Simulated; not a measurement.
Input and command of a plane-wave DFT calculation:

```yaml
crystal:
  lattice:
    - [4.4543674356, 0.0, 0.0]
    - [0.0, 4.7869113598, 0.0]
    - [0.0, 0.0, 25.5719792116]
  atoms:
    - { symbol: Al, position: [0.5, 0.7502776404, 0.2932897739] }
    - { symbol: Al, position: [0.0, 0.4661941527, 0.321241612] }
    - { symbol: Ru, position: [0.5, 0.2164717931, 0.3458125544] }
    - { symbol: Al, position: [0.0, 0.9667494336, 0.3703834967] }
    - { symbol: Al, position: [0.5, 0.6826659459, 0.3983353349] }
    - { symbol: Ru, position: [0.0, 0.4329435863, 0.4229062772] }
    - { symbol: Al, position: [0.5, 0.1832212267, 0.4474772195] }
    - { symbol: Al, position: [0.0, 0.899137739, 0.4754290577] }
    - { symbol: Ru, position: [0.5, 0.6494153794, 0.5] }
    - { symbol: Al, position: [0.0, 0.3996930199, 0.5245709423] }
    - { symbol: Al, position: [0.5, 0.1156095322, 0.5525227805] }
    - { symbol: Ru, position: [0.0, 0.8658871726, 0.5770937228] }
    - { symbol: Al, position: [0.5, 0.616164813, 0.6016646651] }
    - { symbol: Al, position: [0.0, 0.3320813253, 0.6296165033] }
    - { symbol: Ru, position: [0.5, 0.0823589657, 0.6541874456] }
    - { symbol: Al, position: [0.0, 0.8326366062, 0.678758388] }
    - { symbol: Al, position: [0.5, 0.5485531185, 0.7067102261] }
basis:
  ecutwfc: 420
kpoints:
  mp_grid: { grid: [8, 7, 1] }
hamiltonian:
  xc: pbe
scf:
  occupations: { method: gaussian, width: 0.1 }
  max_iter: 59
output:
  forces: true
  stress: true
  eigenvalues: true
efield:
  axis: 3
  dipole_correction: true
  ramp_width: 0.04
  amplitude: 4.0
```

```bash
dft run input.yaml --threads 2 --pin off --max-ram 5120MiB --backend cpu --events-out ev --progress --plain --runs-dir out
```

Processor: Intel(R) Xeon(R) Processor @ 2.70GHz, 2 threads, on a host shared with other jobs.

Question: Estimate time, memory and problem size.

Answer: About 100 s on 2 threads of Intel(R) Xeon(R) Processor @ 2.70GHz (shared host), peak memory 1.1 GiB. It solves 75 bands at 20 k points (the mesh reduced by symmetry) with about 10601 plane waves, in 17 SCF iterations.
